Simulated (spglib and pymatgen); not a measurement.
Te2Pt: a form to analyse

Space group P-3m1 (No. 164); a = b = 4.0470 Å, c = 5.4784 Å, α = β = 90.00°, γ = 120.00°

```tsv
atom	site	symmetry	x	y	z
Te	2d	3m.	0.3333	0.6667	0.2491
Pt	1a	-3m.	0.0000	0.0000	0.0000
```

### Question
Which reflections appear in the electron diffraction pattern down [1 -1 0]?

### Answer
one of each Friedel pair, out to 0.99 1/Å (kinematic intensities, thin crystal, no double diffraction; above 0.5 % of the strongest):

| hkl | g (1/Å) | d (Å) | I (%) |
|---|---|---|---|
| 001 | 0.183 | 5.478 | 35 |
| 002 | 0.365 | 2.739 | 13 |
| 110 | 0.494 | 2.023 | 100 |
| 111 | 0.527 | 1.898 | 13 |
| 1 1 -1 | 0.527 | 1.898 | 13 |
| 003 | 0.548 | 1.826 | 11 |
| 112 | 0.614 | 1.628 | 3.8 |
| 1 1 -2 | 0.614 | 1.628 | 3.8 |
| 004 | 0.730 | 1.370 | 46 |
| 113 | 0.738 | 1.356 | 6.4 |
| 1 1 -3 | 0.738 | 1.356 | 6.4 |
| 114 | 0.882 | 1.134 | 30 |
| 1 1 -4 | 0.882 | 1.134 | 30 |
| 005 | 0.913 | 1.096 | 4.6 |
| 220 | 0.988 | 1.012 | 23 |

Coordinates from mp-399 of the Materials Project (computed, not measured). (spglib and pymatgen; tolerance 0.01 Å.)
